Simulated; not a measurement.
A scan (energy against volume; even scaling of the relaxed cell, symmetry kept) gave these values. All values below come from PBEsol (plane waves to 420 eV, PAW, scalar-relativistic).

The bulk modulus at fixed cell shape B₀ (third-order Birch-Murnaghan fit) is 157 GPa and the pressure derivative B₀′ (fit) is 4.6. The equilibrium volume of the fit is 11.59 Å³/atom.

### Question
Of these crystals, all scanned alike, which one is it?
A. Rh₂O₃ (corundum)
B. MgO (space group P3m1)
C. Zn₂SnO₄ (space group Imma)

### Answer
C, Zn₂SnO₄ (space group Imma). The others have, for the bulk modulus at fixed cell shape: Rh2O3 257 GPa, MgO 120 GPa

All were relaxed with their symmetry unable to fall. Rh2O3 is run without spin polarisation and with no Hubbard U. The relaxation of MgO began in Cm and ended in this group. This structure of MgO comes from the Materials Project and wasn't matched to a measured cell, so whether it has been observed is unchecked; the measured ambient cells at hand have space group No. 225. This structure of Zn2SnO4 comes from the Materials Project and wasn't matched to a measured cell, so whether it has been observed is unchecked. With the shape held, the modulus is that of even scaling; a crystal free to change shape is softer.

(Under strain, the slope of the energy per volume gives the stress and its curvature an elastic modulus.)
